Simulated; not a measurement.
**ScTaN2 and its competing phases**

All numbers below come from an electronic-structure code, DFT PBE, scalar-relativistic, plane waves, PAW. All cells share a 420 eV cutoff and Γ-centred k meshes spaced about 0.3 Å⁻¹ or finer (0.25 for metals, 2π included). No spin polarisation.

The zero of energy is the elements' standard structures at the same level (N₂ as a molecule); no fitted shifts are applied.

Temperature and zero-point effects are left out. Spin–orbit coupling, which can matter for Ta, is left out.


The candidate was reached from: SmYS2 type (R-3m).

```cif
data_structure
_symmetry_space_group_name_H-M 'R-3m:H'
_symmetry_Int_Tables_number 166
_cell_length_a 3.1267
_cell_length_b 3.1267
_cell_length_c 15.5164
_cell_angle_alpha 90.000
_cell_angle_beta 90.000
_cell_angle_gamma 120.000
_cell_volume 131.37
loop_
_atom_site_label
_atom_site_type_symbol
_atom_site_symmetry_multiplicity
_atom_site_Wyckoff_symbol
_atom_site_fract_x
_atom_site_fract_y
_atom_site_fract_z
_atom_site_occupancy
Sc1 Sc 3 b 0.33333 0.66667 0.16667 1
Ta1 Ta 3 a 0.00000 0.00000 0.00000 1
N1 N 6 c 0.00000 0.00000 0.25188 1
```

Problem. Is it stable, and against what?

Solution. Not the lowest form: another structure of the same formula lies lower. Its formation energy is -1.512 eV/atom. The lowest competing phase at this composition is this:

```csv
phase,space group,source,share of atoms,ΔE_f (eV/atom)
ScTaN2,P6_3/mmc (No. 194),Materials Project,1.0000,-1.636
```

The candidate lies 124 meV/atom above this phase (123 meV/atom from unrounded values). Its margin to the true hull is at least that. The candidate matches no cell in the subsets of the Crystallography Open Database and the Materials Project at hand. It is metastable at best. Phonons aren't part of this comparison.
